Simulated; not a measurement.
# Is this SnSe5 stable against decomposition?

Computed with an electronic-structure code, DFT PBE, scalar-relativistic, plane waves, PAW. All cells share a 420 eV cutoff and Γ-centred k meshes spaced at most about 0.3 Å⁻¹ (about 0.25 or finer for metals, 2π included). No spin polarisation.

Formation energies are uncorrected and refer to the elements' standard structures at the same level. The references include grey tin.

Temperature and zero-point effects are left out. No dispersion correction is applied, so the spacing and binding between layers, chains or molecules are poorly described (SnSe2 P-3m1). The reference form of Se is held partly by dispersion forces, which this level lacks.

The competitors are the elements and 3 reference phases of this chemical system (from databases or known types: Sn3Se, SnSe, SnSe2), relaxed at the same level; other known phases may be missing.

The candidate was reached from: random cell.

```cif
data_structure
_symmetry_space_group_name_H-M 'P6/mmm'
_symmetry_Int_Tables_number 191
_cell_length_a 5.6044
_cell_length_b 5.6044
_cell_length_c 5.7464
_cell_angle_alpha 90.000
_cell_angle_beta 90.000
_cell_angle_gamma 120.000
_cell_volume 156.31
loop_
_atom_site_label
_atom_site_type_symbol
_atom_site_symmetry_multiplicity
_atom_site_Wyckoff_symbol
_atom_site_fract_x
_atom_site_fract_y
_atom_site_fract_z
_atom_site_occupancy
Sn1 Sn 1 a 0.00000 0.00000 0.00000 1
Se1 Se 4 h 0.33333 0.66667 0.19667 1
Se2 Se 1 b 0.00000 0.00000 0.50000 1
```

The lowest competing mixture at this composition:

| phase | space group | source | share of atoms | ΔE_f (eV/atom) |
| --- | --- | --- | --- | --- |
| Se | - | element | 0.5000 | 0.000 |
| SnSe2 | P-3m1 (No. 164) | COD | 0.5000 | -0.342 |

Q: What are the hull's energy here, the candidate's formation energy and its margin?

A: The hull lies at -0.171 eV/atom, the weighted sum of the last column. The candidate has 0.195 eV/atom, which is 0.37 eV/atom above it. The candidate matches no cell in the subsets of the Crystallography Open Database and the Materials Project at hand. The margin is far too high for a likely synthesis. It holds Se–Se pairs (shortest 2.26 Å).
